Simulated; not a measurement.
Clean, relaxed (111) slab of BAs (F-43m (No. 216)), 6 planes, outer planes B (top) and As (bottom):

```xyz
6
Lattice="3.3827 0.0000 0.0000 -1.6913 2.9295 0.0000 0.0000 0.0000 23.2144" Properties=species:S:1:pos:R:3 pbc="T T T"
As    0.0000    0.0000    8.5000
B     0.0000    1.9530    9.1905
As    0.0000    1.9530   11.2619
B     1.6913    0.9765   11.9090
As    1.6913    0.9765   14.1619
B     0.0000    0.0000   14.5553
```

These are results of DFT r2SCAN, scalar-relativistic, plane waves, PAW, not measurements. The cell repeats along c with a dipole correction in the vacuum.

Each adsorbate, one a 1×1 cell of 9.9 Å², is relaxed from two or three sites of the top face, and its lowest end is kept. E_ads counts from the clean slab and the free, spin-polarised adsorbate; heights from the highest slab atom; Δp along +c.

Q: Order the adsorbates from strongest to weakest binding.
A. Si
B. CO
C. H
D. Cu
E. Pt

A: E (-5.31 eV), A (-4.19 eV), C (-3.92 eV), D (-3.12 eV), B (-1.35 eV).

| adsorbate | lowest E_ads (eV) | bonded neighbours | height (Å) | Δp (e·Å) |
| --- | --- | --- | --- | --- |
| Pt | -5.31 | 1 | 2.00 | -0.029 |
| Si | -4.19 | 1 | 2.03 | -0.101 |
| H | -3.92 | 1 | 1.20 | -0.097 |
| Cu | -3.12 | 6 | 1.13 | -0.033 |
| CO | -1.35 | 1 | 1.49 | -0.027 |

The state reached may not be the lowest one. Spin–orbit coupling is left out, which can shift energies with elements as heavy as these.

Wall-clock times, where recorded: r2SCAN cell relaxation (2 atoms), 7.4 s on 2 threads; r2SCAN relaxation (12 runs, 2 to 8 atoms), 73 s to 5.9 min each on 2 to 4 threads; r2SCAN single point (4 runs), 8 to 18 min each on 1 to 8 threads. They ran on various Arm Neoverse and Intel Xeon processors (where recorded). This isn't a like-for-like benchmark. Some hosts were shared, so the times are rough. The program was a development build.
